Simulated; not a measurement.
Input:

NaYS2:
```yaml
crystal:
  lattice:
    - [1.96790, 1.13617, 6.58525]
    - [-1.96790, 1.13617, 6.58525]
    - [0.00000, -2.27233, 6.58525]
  atoms:
    - { symbol: Na, position: [0.00000, 0.00000, 0.00000] }
    - { symbol: Y, position: [0.50000, 0.50000, 0.50000] }
    - { symbol: S, position: [0.24259, 0.24259, 0.24259] }
    - { symbol: S, position: [0.75741, 0.75741, 0.75741] }
```

This is the PBEsol-relaxed structure.

All from the unnamed program at the PBEsol level (PAW), unless another level is named. Estimate the band gap.

2.14 eV (indirect).

What about the electron effective mass?

0.32, 0.47, 1.9 mₑ (principal values).

What about the smallest direct gap on the standard path?

2.97 eV.

Predict the conduction-band minimum.

at F (3 equivalent valleys).

Space group R-3m. The first step of the workflow began from a Materials Project structure, measured or hypothetical; the Crystallography Open Database files this formula in space group No. 166, but the cells were not matched. Whether it is the stable phase at ambient conditions was not checked. The PBEsol relaxation kept the symmetry of its start; whether a distortion lowers the energy is not shown. The run is not spin-polarised. Scalar-relativistic: spin–orbit coupling is off unless named, which matters more the heavier the elements.

Potentials: the later of the program's two PAW sets.
